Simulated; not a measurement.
# From a trial cell to the properties of AcRuSi in the BaPtSb-type structure

Computed with an electronic-structure code (plane waves, PAW, 600 eV cutoff): PBEsol, scalar-relativistic, no spin polarisation, 8×8×8 k-mesh, Gaussian smearing of 0.05 eV; PAW files: the program's generated set soft_2.

This is a trial structure made by placing the elements on a prototype's sites, so it needn't be the stable form.

Starting cell:

```
Ac Ru Si
1.0
     4.35808    0.00000    0.00000
    -2.17904    3.77421    0.00000
     0.00000    0.00000    4.69346
Ac Ru Si
1 1 1
Cartesian
  0.0000 0.0000 0.0000
  2.1790 1.2581 2.3467
  0.0000 2.5161 2.3467
```

The first steps of the search for zero pressure:

| run | level | k-mesh | kind | V (Å³/atom) | P (GPa) | gap on the mesh (eV) |
| --- | --- | --- | --- | --- | --- | --- |
| 1 | PBEsol | 6×6×4 | fixed cell | 25.73 | -11.0 | metal |
| 2 | PBEsol | 6×6×4 | shape and atoms relaxed, volume fixed | 25.73 | -10.2 | metal |

(1) At which volume does PBEsol reach zero pressure?

Answer:

(1) 22.56 Å³/atom, about 12.3 % under the start.

The steps that followed:

| run | level | k-mesh | kind | V (Å³/atom) | P (GPa) | E − E(final) (meV/atom) | gap on the mesh (eV) |
| --- | --- | --- | --- | --- | --- | --- | --- |
| 3 | PBEsol | 6×6×4 | shape and atoms relaxed, volume fixed | 24.45 | -6.9 | – | metal |
| 4 | PBEsol | 6×6×4 | shape and atoms relaxed, volume fixed | 23.22 | -2.7 | – | metal |
| 5 | PBEsol | 6×6×4 | shape and atoms relaxed, volume fixed | 22.59 | -0.1 | – | metal |
| 6 | PBEsol | 8×8×8 | shape and atoms relaxed, volume fixed | 22.59 | -0.2 | 0.0 | metal |
| 7 | PBEsol | 8×8×8 | shape and atoms relaxed, volume fixed | 22.56 | -0.1 | 0.0 | metal |

The cell is relaxed to zero pressure at this level.

The final structure (symmetry read at 0.01 Å). The structure is hexagonal, space group P-6m2 (No. 187). The conventional cell has a = 4.130 Å, b = 4.130 Å, c = 4.582 Å, α = 90.00°, β = 90.00°, γ = 120.00°. Around Ac (site symmetry -6m2) lie 6 Ru at 3.31 Å and 6 Si at 3.31 Å. Ru (site symmetry -6m2) is surrounded by 3 Si at 2.38 Å. Around Si (site symmetry -6m2) lie 3 Ru at 2.38 Å. (Shells end 15 % past the nearest neighbour.)

- At the final geometry the gap, band path included, is zero (metallic).
- The equation of state gives B0 = 96 GPa.
- Against the elements' standard states, run alike and uncorrected, the formation energy is -0.51 eV/atom.
- The runs in the table took roughly 4 core-minutes.

**What lies behind the numbers.**

The calculation's cell holds 41 valence electrons, an odd number. Without magnetic order each band takes two, so one stays part-filled and the crystal must be a metal. (Only strong correlation, outside this picture, could make a Mott insulator of it.)

No spin–orbit coupling, a notable omission for heavy elements. Spin polarisation wasn't tried.
